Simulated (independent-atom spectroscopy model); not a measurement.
**X-ray reflectivity of TiSi₂ / Al / Pt / Al₂O₃**

Model calculation of the specular X-ray reflectivity by Parratt recursion with Névot-Croce roughness and Henke factors; no beam divergence or background; θ is the grazing angle of incidence, not 2θ. Photon energy 6930.3 eV; layers from the top.

```
layer  density (g/cm³)  thickness (nm)  roughness of its top (nm)
TiSi₂             3.95            12.7                       0.43
   Al              2.6            20.3                       0.12
   Pt             18.5            9.33                       0.19
Al₂O₃             3.95       substrate                       0.39
```

```
θ (°)  log₁₀ R
 0.08    -0.01
 0.11    -0.02
 0.14    -0.03
 0.17    -0.03
  0.2    -0.04
 0.23    -0.06
 0.26    -0.08
 0.29    -0.15
 0.32    -0.37
 0.35    -0.14
 0.38    -0.29
 0.41    -0.72
 0.44    -0.24
 0.47    -0.24
  0.5    -0.37
 0.53    -0.38
 0.56    -0.32
 0.59    -0.39
 0.62    -0.56
 0.65    -0.58
 0.68    -0.57
 0.71    -0.74
 0.74    -1.17
 0.77    -1.57
  0.8    -1.68
 0.83    -1.90
 0.86    -1.98
 0.89    -2.00
 0.92    -1.94
 0.95    -1.63
 0.98    -1.49
 1.01    -1.60
 1.04    -1.87
 1.07    -1.90
  1.1    -1.78
 1.13    -1.86
 1.16    -2.20
 1.19    -2.75
 1.22    -2.96
 1.25    -3.03
```

The reflectivity stays below one half from 0.5° on. Away from its ends the grid shows 5 minima deeper than 0.02 in log₁₀ R, and log₁₀ R is -3.0 at 1.25°.
